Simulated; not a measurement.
Input file for the program:

Input:
```yaml
crystal:
  lattice:
    - [3.6429590711, 0.0, 0.0]
    - [0.0, 3.6429590711, 0.0]
    - [0.0, 0.0, 3.6429590711]
  atoms:
    - { symbol: Lu, position: [0.5, 0.5, 0.5] }
    - { symbol: Cd, position: [0.0, 0.0, 0.0] }
kpoints:
  mp_grid: { grid: [11, 11, 11] }
hamiltonian:
  xc: r2scan
  pseudopotentials: { kind: paw }
scf:
  occupations: { method: gaussian, width: 0.1 }
relax:
  f_tol: 0.01
  max_steps: 60
  cell: { stress_tol: 0.008 }
output: { eigenvalues: true }
```

Output (shortened):

```
Pseudopotential: Lu, paw, valence charge 25
Pseudopotential: Cd, paw, valence charge 20
Functional definition: r2SCAN
Crystal: 2 atoms, lattice volume = 48.346 Å³
Basis set: ecut = 500 eV, 1237 PW (Γ), exchange–correlation on 108×108×108 points (64 copies of the dense FFT grid, shifted against one another)
Bands: 27, of which v1, the nominal top of the filled ones, is band 23 counted from 1 (22 counted from 0)
Symmetry: 48 space group operations
Space group: Pm-3m (ITA 221), of the structure as read, at distance tolerance 3.6e-5 Å
k-points: 56 of 1331
SCF iter   1: F=—  HF=-23012.563878 eV  |F-HF|=—  |Δ(HF+E_count)|=         —  Δρ=8.55e-3  dr2=2.28e-2  dr2_τ=1.65e-2  ethr=1.77e-3  ⟨swp⟩=5.0  Hψ=7251  notcnv=0
preconditioner: auto → Kerker (q_TF=auto, 2.696 Å⁻¹)
SCF iter   2: F=—  HF=-23012.563086 eV  |F-HF|=—  |Δ(HF+E_count)|=   7.92e-4  Δρ=5.63e-3  dr2=1.26e-2  dr2_τ=2.97e-3  ethr=5.08e-5  ⟨swp⟩=3.0  Hψ=4619  notcnv=0  defer=7
SCF iter   3: F=—  HF=-23012.553476 eV  |F-HF|=—  |Δ(HF+E_count)|=   9.61e-3  Δρ=3.40e-3  dr2=5.51e-3  dr2_τ=3.03e-4  ethr=2.79e-5  ⟨swp⟩=2.1  Hψ=2967  notcnv=0  defer=7
SCF iter   4: F=—  HF=-23012.553095 eV  |F-HF|=—  |Δ(HF+E_count)|=   3.80e-4  Δρ=7.24e-4  dr2=2.12e-4  dr2_τ=3.54e-5  ethr=1.23e-5  ⟨swp⟩=2.0  Hψ=2756  notcnv=0  defer=7
SCF iter   5: F=—  HF=-23012.553120 eV  |F-HF|=—  |Δ(HF+E_count)|=   2.44e-5  Δρ=2.16e-4  dr2=5.37e-5  dr2_τ=8.64e-7  ethr=4.71e-7  ⟨swp⟩=2.2  Hψ=2656  notcnv=0  defer=7
SCF iter   6: F=—  HF=-23012.553111 eV  |F-HF|=—  |Δ(HF+E_count)|=   9.17e-6  Δρ=4.90e-5  dr2=6.67e-7  dr2_τ=1.82e-7  ethr=1.19e-7  ⟨swp⟩=2.0  Hψ=2571  notcnv=0  defer=7
SCF iter   7: F=—  HF=-23012.553110 eV  |F-HF|=—  |Δ(HF+E_count)|=   8.62e-7  Δρ=2.06e-5  dr2=2.06e-7  dr2_τ=1.63e-8  ethr=2.22e-10  ⟨swp⟩=9.5  Hψ=9226  notcnv=0
SCF iter   8: F=-23012.553110 eV  HF=-23012.553110 eV  |F-HF|=1.31e-10  |Δ(HF+E_count)|=   1.11e-7  Δρ=8.56e-6  dr2=3.37e-8  dr2_τ=2.26e-9  ethr=2.22e-10  ⟨swp⟩=5.1  Hψ=6533  notcnv=0
SCF 1 converged in 8 iterations: F = -23012.553110 eV  dr2 = 3.37e-8
relax step   1: F+E_penalty+E_count = -23012.55310988 eV  Δ(F+E_penalty+E_count) = +0.000e0 eV  max|allowed force component| = 0.0 eV/Å  Δτ_max = 0.0000 Å  P = -0.035 GPa  Ω = 48.346 Å³  (8 SCF iters, dr2 threshold 1.00e-7 eV, accepted)
Crystal: 2 atoms, lattice volume = 48.307 Å³
iter 1 solved again at ethr=7.33e-9 eV; its pass at ethr=3.10e-3 eV (dr2=3.30e-6 eV) is discarded
SCF iter   1: F=—  HF=-23012.553096 eV  |F-HF|=—  |Δ(HF+E_count)|=         —  Δρ=9.04e-5  dr2=4.49e-6  dr2_τ=2.48e-5  ethr=7.33e-9  ⟨swp⟩=4.0  Hψ=8835  notcnv=0
preconditioner: auto → Kerker (q_TF=auto, 2.696 Å⁻¹)
SCF iter   2: F=—  HF=-23012.553129 eV  |F-HF|=—  |Δ(HF+E_count)|=   3.25e-5  Δρ=3.32e-5  dr2=7.43e-7  dr2_τ=2.92e-8  ethr=7.33e-9  ⟨swp⟩=2.0  Hψ=2776  notcnv=0
SCF iter   3: F=—  HF=-23012.553129 eV  |F-HF|=—  |Δ(HF+E_count)|=   1.65e-7  Δρ=1.84e-5  dr2=2.82e-7  dr2_τ=8.42e-9  ethr=1.65e-9  ⟨swp⟩=2.0  Hψ=2451  notcnv=0
SCF iter   4: F=—  HF=-23012.553129 eV  |F-HF|=—  |Δ(HF+E_count)|=   2.99e-9  Δρ=1.03e-5  dr2=3.38e-8  dr2_τ=8.86e-9  ethr=6.27e-10  ⟨swp⟩=2.0  Hψ=2632  notcnv=0
SCF iter   5: F=—  HF=-23012.553129 eV  |F-HF|=—  |Δ(HF+E_count)|=   3.28e-8  Δρ=3.13e-6  dr2=2.50e-9  dr2_τ=3.39e-10  ethr=6.97e-12  ⟨swp⟩=5.6  Hψ=9486  notcnv=0
SCF iter   6: F=-23012.553129 eV  HF=-23012.553129 eV  |F-HF|=2.55e-10  |Δ(HF+E_count)|=   3.27e-9  Δρ=9.72e-7  dr2=2.69e-10  dr2_τ=1.62e-11  ethr=5.55e-12  ⟨swp⟩=5.4  Hψ=6563  notcnv=0
SCF 2 converged in 6 iterations: F = -23012.553129 eV  dr2 = 2.69e-10
relax step   2: F+E_penalty+E_count = -23012.55312869 eV  Δ(F+E_penalty+E_count) = -1.881e-5 eV  max|allowed force component| = 0.0 eV/Å  Δτ_max = 0.0000 Å  P = +0.019 GPa  Ω = 48.307 Å³  energy of the carried Pulay correction = +1.675e-5 eV  (6 SCF iters, …
Crystal: 2 atoms, lattice volume = 48.321 Å³
iter 1 solved again at ethr=8.95e-10 eV; its pass at ethr=3.10e-3 eV (dr2=4.03e-7 eV) is discarded
SCF iter   1: F=—  HF=-23012.553120 eV  |F-HF|=—  |Δ(HF+E_count)|=         —  Δρ=3.05e-5  dr2=5.57e-7  dr2_τ=3.09e-6  ethr=8.95e-10  ⟨swp⟩=4.0  Hψ=8828  notcnv=0
preconditioner: auto → Kerker (q_TF=auto, 2.696 Å⁻¹)
SCF iter   2: F=—  HF=-23012.553124 eV  |F-HF|=—  |Δ(HF+E_count)|=   4.03e-6  Δρ=1.11e-5  dr2=1.13e-7  dr2_τ=3.49e-9  ethr=8.95e-10  ⟨swp⟩=2.0  Hψ=2769  notcnv=0
SCF iter   3: F=—  HF=-23012.553124 eV  |F-HF|=—  |Δ(HF+E_count)|=   2.99e-8  Δρ=6.27e-6  dr2=4.01e-8  dr2_τ=1.17e-9  ethr=2.50e-10  ⟨swp⟩=2.0  Hψ=2034  notcnv=0
SCF iter   4: F=—  HF=-23012.553124 eV  |F-HF|=—  |Δ(HF+E_count)|=   5.78e-9  Δρ=3.24e-6  dr2=2.96e-9  dr2_τ=6.64e-10  ethr=8.91e-11  ⟨swp⟩=2.0  Hψ=2661  notcnv=0
SCF iter   5: F=—  HF=-23012.553124 eV  |F-HF|=—  |Δ(HF+E_count)|=   3.96e-9  Δρ=1.08e-6  dr2=4.05e-10  dr2_τ=5.76e-11  ethr=2.06e-12  ⟨swp⟩=6.4  Hψ=7861  notcnv=0
SCF iter   6: F=-23012.553124 eV  HF=-23012.553124 eV  |F-HF|=5.09e-11  |Δ(HF+E_count)|=  2.73e-10  Δρ=3.25e-7  dr2=5.33e-11  dr2_τ=2.25e-12  ethr=1.00e-12  ⟨swp⟩=4.9  Hψ=5772  notcnv=0
SCF 3 converged in 6 iterations: F = -23012.553124 eV  dr2 = 5.33e-11
relax step   3: F+E_penalty+E_count = -23012.55312361 eV  Δ(F+E_penalty+E_count) = +5.087e-6 eV  max|allowed force component| = 0.0 eV/Å  Δτ_max = 0.0000 Å  P =  0.000 GPa  Ω = 48.321 Å³  energy of the carried Pulay correction = +1.084e-5 eV  (6 SCF iters, …
Crystal: 2 atoms, lattice volume = 48.321 Å³
iter 1 solved again at ethr=2.17e-9 eV; its pass at ethr=3.10e-3 eV (dr2=9.78e-7 eV) is discarded
SCF iter   1: F=—  HF=-23012.553109 eV  |F-HF|=—  |Δ(HF+E_count)|=         —  Δρ=1.91e-6  dr2=2.64e-10  dr2_τ=1.90e-9  ethr=2.17e-9  ⟨swp⟩=5.2  Hψ=14125  notcnv=0
preconditioner: auto → Kerker (q_TF=auto, 2.696 Å⁻¹)
SCF iter   2: F=—  HF=-23012.553109 eV  |F-HF|=—  |Δ(HF+E_count)|=   2.08e-7  Δρ=9.32e-7  dr2=7.39e-11  dr2_τ=2.68e-11  ethr=5.87e-13 (applied; sched 1.00e-12)  ⟨swp⟩=3.7  Hψ=4506  notcnv=0
SCF iter   3: F=—  HF=-23012.553109 eV  |F-HF|=—  |Δ(HF+E_count)|=  7.28e-11  Δρ=2.52e-7  dr2=1.80e-11  dr2_τ=4.01e-12  ethr=1.64e-13 (applied; sched 1.00e-12)  ⟨swp⟩=2.0  Hψ=2605  notcnv=0
SCF iter   4: F=—  HF=-23012.553109 eV  |F-HF|=—  |Δ(HF+E_count)|=    0.00e0  Δρ=1.01e-7  dr2=5.93e-12  dr2_τ=5.21e-13  ethr=4.01e-14 (applied; sched 1.00e-12)  ⟨swp⟩=2.5  Hψ=3018  notcnv=0
SCF iter   5: F=—  HF=-23012.553109 eV  |F-HF|=—  |Δ(HF+E_count)|=    0.00e0  Δρ=5.05e-8  dr2=2.51e-12  dr2_τ=6.11e-14  ethr=1.32e-14 (applied; sched 1.00e-12)  ⟨swp⟩=2.4  Hψ=2634  notcnv=0
SCF iter   6: F=-23012.553109 eV  HF=-23012.553109 eV  |F-HF|=3.64e-12  |Δ(HF+E_count)|=  3.64e-12  Δρ=2.62e-8  dr2=1.62e-13  dr2_τ=3.01e-14  ethr=1.00e-12  ⟨swp⟩=5.6  Hψ=8515  notcnv=0
SCF 4 converged in 6 iterations: F = -23012.553109 eV  dr2 = 1.62e-13
relax step   4: F+E_penalty+E_count = -23012.55310898 eV  Δ(F+E_penalty+E_count) = +1.462e-5 eV  max|allowed force component| = 0.0 eV/Å  Δτ_max = 0.0000 Å  P =  0.000 GPa  Ω = 48.321 Å³  stress off target by 3.74e-4 GPa  SCF on the basis re-selected at this …
basis re-selected at this cell: Δ(F+E_penalty+E_count) = +1.462e-5 eV, ΔP =  0.000 GPa vs the last step
the relaxation is at rest under the 48 symmetry operations that the run kept from its start: a minimum is not shown …
SCF converged after 6 iterations
Stability not checked: this state was not tested for a lower state beside it, because too few of the mixer's solves of this state at the end of the SCF gave a …
Free energy (F): -23012.553109 eV
Harris-Foulkes:  -23012.553109 eV  (|F-HF|=3.64e-12)
Internal energy: -23012.548192 eV  (E = F + TS)
E sigma→0 (E₀):  -23012.550651 eV
Entropy (-TS):   -0.004917 eV (-2.458 meV/atom)
Fermi energy:    14.983399 eV
--- Per-component energies (eV) ---
  E_band       = -403.645940
  E_kinetic    = 923.244862
  E_local      = -9437.360889  (includes V_loc(G=0)·N_el)
  E_nonlocal   = 601.038219
  E_hartree    = 4103.783338
  E_xc         = -383.751418
  E_vxc        = -540.238974  (∫ρ·V_xc dr)
  E_paw        = -11485.693361  (= ΣΔE_a)
  E_vpaw       = -191.820273  (= ΣTr[D̂ρ^β])
  E_aug_tail   = 0.000019  (compensation charges beyond the density's cutoff)
  E_vtau       = 33.924398  (kinetic-family band-sum trace: ∫τ·v_τ [+ j·A + Jᵃ·Aᵃ] dr)
  E_ewald      = -7333.921713
  E_core_change = 0.112752  (= ΣΔE_core)
  E_smearing   = -0.004917  (= −TS)
  E_closure    =  0.000000  (closes the sum)
  Σ components = -23012.553109   (vs F -23012.553109, Δ=0.00e0)
  [band-id]    e_kinetic+e_local+e_nonlocal+2·e_hartree+e_vxc+e_vpaw+e_augmentation_tail+e_vtau = -403.645963   (vs E_band -403.645940, Δ=-2.24e-5)
--- Forces (eV/Å), atoms counted from 1 ---
  atom   1  Lu     0.00000000     0.00000000     0.00000000
  atom   2  Cd     0.00000000     0.00000000     0.00000000
  max |Σ_I F_I| component: 0.0 eV/Å
--- Stress (GPa, compression-positive) ---
       -0.000374       0.000000       0.000000
        0.000000      -0.000374       0.000000
        0.000000       0.000000      -0.000374
  P = ⅓ Tr σ = -0.0004 GPa (-0.004 kbar)
--- Band table (eV; the first three rows and the last of 56) ---
  k-point 0: bands = ["-90.7203", "-50.8315", "-50.8315", "-50.8315", "-43.5112", "-13.4614", "-13.4614", "-13.4614", "5.6404", "5.6404", "6.0092", "6.0092", "6.0092", "6.9058", "9.3641", "9.3641", "9.3641", "9.3726", "9.3726", "9.3726", "9.3876", "15.3299", …
  k-point 1: bands = ["-90.7203", "-50.8317", "-50.8315", "-50.8315", "-43.5108", "-13.4747", "-13.4604", "-13.4604", "5.6467", "5.6683", "6.0013", "6.0013", "6.0111", "7.0331", "9.3644", "9.3655", "9.3655", "9.3697", "9.3747", "9.3747", "9.3886", "15.2273", …
  k-point 2: bands = ["-90.7203", "-50.8323", "-50.8315", "-50.8315", "-43.5097", "-13.5102", "-13.4577", "-13.4577", "5.6636", "5.7416", "5.9803", "5.9803", "6.0160", "7.4122", "9.3624", "9.3653", "9.3692", "9.3692", "9.3804", "9.3804", "9.3913", "14.7413", …
  k-point 55: bands = ["-90.7201", "-50.8336", "-50.8336", "-50.8336", "-43.4969", "-13.5840", "-13.5839", "-13.5839", "5.7531", "5.7646", "5.7646", "6.2693", "6.2693", "9.3323", "9.3655", "9.3658", "9.3658", "9.3888", "9.3888", "9.3898", "12.7639", …
--- Relaxed structure (3 steps of the walk, 3 accepted, 1 SCFs on fresh bases) ---
  F+E_penalty+E_count = -23012.55310898 eV   max|allowed force component| = 0.0 eV/Å   (the final SCF, on the basis selected at the relaxed cell)
  cell:  # Å, volume = 48.3211 Å³
    - [3.6423264060864238, 0.0, 0.0]
    - [0.0, 3.6423264060864238, 0.0]
    - [0.0, 0.0, 3.6423264060864238]
  atoms:
    - { symbol: Lu, position: [0.5, 0.5, 0.5] }
    - { symbol: Cd, position: [-5.6096163052873214e-46, 0.0, 0.0] }
```

Cost: around 40 core-seconds (rough) on shared cores.

The workflow started from a Materials Project entry (that database holds measured and hypothetical structures alike); the Crystallography Open Database copy checked does not list it. The cell is of the ordered CsCl (B2) type; with Lu and Cd taken as one species it would have the higher symmetry Im-3m, as any cell of this type does. Its standing as an ambient phase is unchecked. The r²SCAN relaxation kept the symmetry of its start; whether a distortion lowers the energy is not shown. Scalar-relativistic: spin–orbit coupling is off unless named, which matters more the heavier the elements.

Potentials: the later of the program's two PAW sets.

The program is a plane-wave DFT code.
